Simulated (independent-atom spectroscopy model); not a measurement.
Angle-resolved photoemission from 29 nm CoSi₂ on GaN

Calculated: angle-resolved photoelectron peak ratio of a uniform film on a substrate, with effective attenuation lengths from TPP-2M inelastic mean free paths (nominal band gaps) corrected for elastic scattering by the single-scattering albedo, Dirac-Hartree-Slater cross sections, magic-angle geometry in the dipole approximation. Angles are from the surface normal. Film CoSi₂ (4.53 g/cm³) on GaN (6.15 g/cm³), photon energy 9251.7 eV, peaks Co 1s (film) and Ga 2s (substrate).

Attenuation lengths: 2.45 nm for the film peak in the film, 10.3 nm for the substrate peak in the film and 9.61 nm in the substrate.

The ratio is R = R∞·[1 − exp(−d/(L_f cos θ))]/exp(−d/(L_s cos θ)), with L_f and L_s the first two lengths and R∞ = 1.219 the ratio of the bulk signals, which holds the third.

```csv
emission angle (°),film/substrate ratio
0,20.3
10,21.2
20,24.4
30,31.4
40,48.0
45,65.2
50,97.1
55,165
```
